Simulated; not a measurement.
W$_{2}$C:
```
W2C
1.0
    3.04921     0.00000     0.00000
   -1.52461     2.64069     0.00000
    0.00000     0.00000     4.65449
C W
1 2
Direct
  0.00000   0.00000   0.00000
  0.33333   0.66667   0.25365
  0.66667   0.33333   0.74635
```

Relaxed with r²SCAN. Special points in fractions of this cell's reciprocal vectors: Γ (0.000, 0.000, 0.000); M (0.500, 0.000, 0.000); K (0.333, 0.333, 0.000); A (0.000, 0.000, 0.500); L (0.500, 0.000, 0.500); H (0.333, 0.333, 0.500).

Problem. List the band energies nearest the Fermi level at these points for r²SCAN in a plane-wave PAW code.

Solution. In eV from the Fermi level; about four levels below and three above (degenerate sets whole), none deeper than 8.9 eV; points with the same levels are listed once.

| k | below | above |
|---|---|---|
| Γ | -1.45 -1.45 -1.14 -1.14 | 0.61 0.61 1.65 |
| M | -6.20 -5.78 -3.76 -1.96 | 1.51 2.39 2.71 |
| K | -5.71 -4.60 -3.86 -3.86 | 1.06 1.06 2.41 |
| A | -3.48 -3.08 -2.41 -2.41 | 1.05 1.05 1.77 1.77 |
| L | -4.33 -2.93 -2.71 -0.55 | 0.25 2.20 2.77 |
| H | -3.35 -3.02 -3.02 -0.43 | 0.58 0.58 3.61 3.61 |

Space group P-3m1. The r²SCAN relaxation kept the symmetry of its start; of distortions, only those at the zone centre were tested. No spin polarisation was allowed. Spin–orbit coupling is left out wherever it is not named.

Potentials: the later of the program's two PAW sets.
